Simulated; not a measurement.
**Convex hull of Te–Mo**

Method: DFT PBE, scalar-relativistic, plane waves, PAW. All cells share a 420 eV cutoff and Γ-centred k meshes spaced at most about 0.3 Å⁻¹ (about 0.25 or finer for metals, 2π included). No spin polarisation.

Formation energies are uncorrected and refer to the elements' standard structures at the same level.

All energies are static (0 K, no zero-point motion). For metals, differences of a few meV/atom aren't resolved. No dispersion correction is applied, so the spacing and binding between layers, chains or molecules are poorly described (Te5Mo P-6m2, Te3Mo P6_3/mmc, Te2Mo P6_3/mmc). Spin–orbit coupling, which can matter for Te, is left out. Kohn–Sham gaps at this level usually fall short of measured ones. The missing spin–orbit coupling can work the other way here. The reference form of Te is held partly by dispersion forces, which this level lacks.

Database cells and invented structures were relaxed alike (other known phases may be missing); the table has the lowest at each composition.

```csv
phase,lowest structure,reached from,V (Å³/atom),ΔE_f (eV/atom),above hull (eV/atom),gap on mesh (eV)
Te5Mo,P-6m2 (No. 187),CeMg5 type (P-6m2),30.2,0.043,0.177,0.00
Te3Mo,P6_3/mmc (No. 194),Ni3Sn (D0_19) type (P6_3/mmc),40.8,0.003,0.203,0.00
Te2Mo,P6_3/mmc (No. 194),a Materials Project cell,28.0,-0.267,0.000,1.02
Te4Mo3,R-3 (No. 148),a measured cell (COD),26.4,-0.248,0.000,0.02
Te2Mo3,P-3m1 (No. 164),close-packed metal layers stacked ABC,19.9,0.435,0.608,0.00
TeMo2,Pmn2_1 (No. 31),"a relaxed cell, shaken at random and relaxed again",19.8,0.271,0.415,0.00
TeMo3,Pm-3n (No. 223),A15 type (Pm-3n),16.8,0.370,0.478,0.00
TeMo5,Cmmm (No. 65),"a relaxed cell, shaken at random and relaxed again",16.5,0.236,0.308,0.00
```

On the hull of the phases computed: Te2Mo, Te4Mo3. The deepest is Te2Mo at -0.267 eV/atom.

Te5Mo in this cell would release 177 meV/atom by parting into 50.0 % Te + 50.0 % Te2Mo (shares of atoms). Te3Mo in this cell would release 203 meV/atom by parting into 25.0 % Te + 75.0 % Te2Mo (shares of atoms). TeMo5 in this cell would release 0.31 eV/atom by parting into 70.8 % Mo + 29.2 % Te4Mo3 (shares of atoms). Some candidate types were left out of the draw beforehand, so a known form may be missing.
